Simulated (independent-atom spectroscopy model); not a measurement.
# X-ray reflectivity of SiO₂ / HfN / C / GaAs

Simulated: specular X-ray reflectivity by Parratt recursion with Névot-Croce roughness and Henke factors; no beam divergence or background; θ is the grazing angle of incidence, not 2θ. Photon energy 8047.8 eV; layers from the top.

```
layer  density (g/cm³)  thickness (nm)  roughness of its top (nm)
 SiO₂             2.08            2.29                       0.39
  HfN            13.01            13.6                       0.53
    C              2.1            34.3                       0.26
 GaAs             5.32       substrate                       0.95
```

```
θ (°)  log₁₀ R
 0.07    -0.01
 0.09    -0.01
 0.11    -0.01
 0.13    -0.01
 0.15    -0.02
 0.17    -0.02
 0.19    -0.02
 0.21    -0.03
 0.23    -0.03
 0.25    -0.03
 0.27    -0.04
 0.29    -0.05
 0.31    -0.05
 0.33    -0.06
 0.35    -0.08
 0.37    -0.09
 0.39    -0.10
 0.41    -0.13
 0.43    -0.18
 0.45    -0.25
 0.47    -0.34
 0.49    -0.50
 0.51    -0.84
 0.53    -1.42
 0.55    -1.86
 0.57    -1.96
 0.59    -1.60
 0.61    -1.29
 0.63    -1.22
 0.65    -1.32
 0.67    -1.48
 0.69    -1.57
 0.71    -1.67
 0.73    -1.93
 0.75    -2.50
 0.77    -3.88
 0.79    -3.70
 0.81    -3.17
 0.83    -2.67
 0.85    -2.30
```

The reflectivity stays below one half from 0.47° on. Away from its ends the grid shows 2 minima deeper than 0.02 in log₁₀ R, and log₁₀ R is -2.3 at 0.85°.
